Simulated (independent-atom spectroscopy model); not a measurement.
# X-ray reflectivity of NiO / GaAs / GaN

Model calculation of the specular X-ray reflectivity by Parratt recursion with Névot-Croce roughness and Henke factors; no beam divergence or background; θ is the grazing angle of incidence, not 2θ. Photon energy 8047.8 eV; layers from the top.

| layer | density (g/cm³) | thickness (nm) | roughness of its top (nm) |
| --- | --- | --- | --- |
| NiO | 6.43 | 49.7 | 0.19 |
| GaAs | 5.02 | 2.99 | 0.18 |
| GaN | 6.15 | substrate | 0.54 |

(θ (°), log₁₀ R): (0.070, 0.00), (0.090, 0.00), (0.110, 0.00), (0.130, -0.01), (0.150, -0.01), (0.170, -0.01), (0.190, -0.01), (0.210, -0.01), (0.230, -0.01), (0.250, -0.02), (0.270, -0.02), (0.290, -0.02), (0.310, -0.03), (0.330, -0.05), (0.350, -0.22), (0.370, -0.54), (0.390, -1.05), (0.410, -0.90), (0.430, -1.17), (0.450, -1.47), (0.470, -1.20), (0.490, -1.61), (0.510, -1.82), (0.530, -1.48), (0.550, -1.74), (0.570, -2.27), (0.590, -1.80), (0.610, -1.79), (0.630, -2.34), (0.650, -2.32), (0.670, -1.96), (0.690, -2.14), (0.710, -2.77), (0.730, -2.40), (0.750, -2.17), (0.770, -2.43), (0.790, -3.02), (0.810, -2.54), (0.830, -2.37), (0.850, -2.67), (0.870, -3.19), (0.890, -2.71), (0.910, -2.56), (0.930, -2.85), (0.950, -3.33), (0.970, -2.90), (0.990, -2.74), (1.010, -2.99), (1.030, -3.44), (1.050, -3.10)

The reflectivity stays below one half from 0.37° on. Away from its ends the grid shows 10 minima deeper than 0.02 in log₁₀ R, and log₁₀ R is -3.1 at 1.05°.
